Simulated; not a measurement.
Relaxed MoP (WC type, space group P-6m2):

```
MoP
1.0
    6.41255     0.00000     0.00000
   -1.60314     2.77671     0.00000
    0.00000     0.00000     3.17380
Mo P
2 2
Direct
  0.00000   0.00000   0.00000
  0.50000   0.00000   0.00000
  0.33333   0.33333   0.50000
  0.83333   0.33333   0.50000
```

Scan: atom 2 (Mo, nearest neighbour P at 2.438 Å; its periodic images, 3.2 Å or more away, move with it) is displaced along Cartesian x, direction (1.000, 0.000, 0.000) in Cartesian axes, by s. The other atoms stay.

Computed with PBEsol (plane waves to 420 eV, PAW, scalar-relativistic). k mesh 13×13×12 (Γ-centred), Fermi-Dirac smearing 0.05 eV. Stress and pressure are positive under compression. With partly filled bands, energies and forces of such displacements shift with the k mesh and the smearing. F∥ is the force on the atom along that direction. F⊥ is the part of the force across the line. MoP is run without spin polarisation. MoP was relaxed with its symmetry unable to fall.

```tsv
s (Å)	F∥ (eV/Å)	P (GPa)	|F⊥| (eV/Å)
-0.490	7.961	15.8	2.329
-0.392	6.629	10.1	1.497
-0.294	5.018	5.7	0.830
-0.196	3.330	[?]	0.348
-0.098	1.646	0.6	0.070
0.000	-0.002	0.0	0.001
0.098	-1.654	0.6	0.144
0.196	-3.297	[?]	0.489
0.294	-4.938	5.6	1.046
0.392	-6.558	9.9	1.841
0.490	-8.084	15.4	[?]
```

Problem. Fill in the missing entries.

Solution. 
- -0.196, P (GPa): 2.5
- 0.196, P (GPa): 2.5
- 0.490, |F⊥| (eV/Å): 2.876

(A displaced cell: forces are minus the slopes of the energy, force constants its curvatures, and phonons follow from these.)
